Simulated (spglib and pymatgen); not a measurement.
## BeTe: one structure

A powder of BeTe is cubic.

Simulated powder pattern, Cu Kα, λ = 1.54184 Å (kinematic, ideal powder, no thermal factors, no anomalous dispersion; the 18 strongest lines at most, above 1 %, up to 2θ = 90°):

| 2θ (°) | I/Imax (%) |
|---|---|
| 27.28 | 100 |
| 31.60 | 46 |
| 45.29 | 41 |
| 53.68 | 45 |
| 56.27 | 12 |
| 65.99 | 6.5 |
| 72.80 | 18 |
| 75.01 | 15 |
| 83.66 | 14 |

Index the lines and give the lattice centring and cell parameters.

With 1/d² = (h² + k² + l²)/a², the values of sin²θ stand in the ratios 3 : 4 : 8 : 11 : 12 : 16 : 19 : 20 : 24. Centring F, a = 5.6629 Å, b = 5.6629 Å, c = 5.6629 Å, α = 90.00°, β = 90.00°, γ = 90.00°. Lines: 27.28° (111), 31.60° (200), 45.29° (220), 53.68° (311), 56.27° (222), 65.99° (400), 72.80° (331), 75.01° (420), 83.66° (422). The structure behind the pattern has space group F-43m (No. 216); the lines alone need not fix it.

Structure: Materials Project mp-252, relaxed with DFT. (spglib and pymatgen; tolerance 0.01 Å.)
